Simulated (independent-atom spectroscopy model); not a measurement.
Calculated thin-foil intensities (RBEB ionisation, xraylib yields and rates) for an ideal detector. Only a fixed set of main lines is modelled (Kα, Kβ; from Sc Lℓ, Lη, Lα, Lβ1-4,6,15, Lγ1-3; from Gd Mα and Mβ, which are rough), and Siegbahn partners within 80 eV are merged at their weighted mean. Lines under 0.5 % are left out. Conditions: 300 keV beam, spectrum up to 20 keV.

Task: Every element of the compound shows at least one peak. Which elements are present, and in what ratio?

| energy (keV) | relative intensity |
| --- | --- |
| 1.487 | 100.0 |
| 1.554 | 1.3 |
| 1.582 | 47.2 |
| 1.633 | 13.1 |
| 2.377 | 1.6 |
| 2.696 | 44.1 |
| 2.834 | 16.0 |
| 2.906 | 3.7 |
| 3.001 | 2.9 |
| 3.144 | 1.1 |
| 3.364 | 0.64 |
| 6.753 | 1.2 |
| 7.650 | 27.8 |
| 8.607 | 2.3 |
| 8.709 | 12.1 |
| 8.847 | 3.1 |
| 9.048 | 4.8 |
| 10.144 | 2.2 |
| 10.490 | 1.3 |

In this model the signal per atom, relative to the largest, is 0.470 for the peak at 1.487, 1.00 for the peak at 1.582, 0.622 for the peak at 2.696.

Result: Lu₂Al₉Rh₃. Assignments: 1.487 Al Kα1,2, 1.554 Al Kβ1,3, 1.582 Lu Mα1,2, 1.633 Lu Mβ, 2.377 Rh Lℓ, 2.696 Rh Lα1,2, 2.834 Rh Lβ1, 2.906 Rh Lβ3,4, 3.001 Rh Lβ2,15, 3.144 Rh Lγ1, 3.364 Rh Lγ2,3, 6.753 Lu Lℓ, 7.650 Lu Lα1,2, 8.607 Lu Lβ4, 8.709 Lu Lβ1, 8.847 Lu Lβ3, 9.048 Lu Lβ2,15, 10.144 Lu Lγ1, 10.490 Lu Lγ2,3. Intensity over signal per atom gives Al 100.0/0.470 ≈ 210, Lu 47.2/1.00 ≈ 47, Rh 44.1/0.622 ≈ 71, in the ratio 9 : 2 : 3.
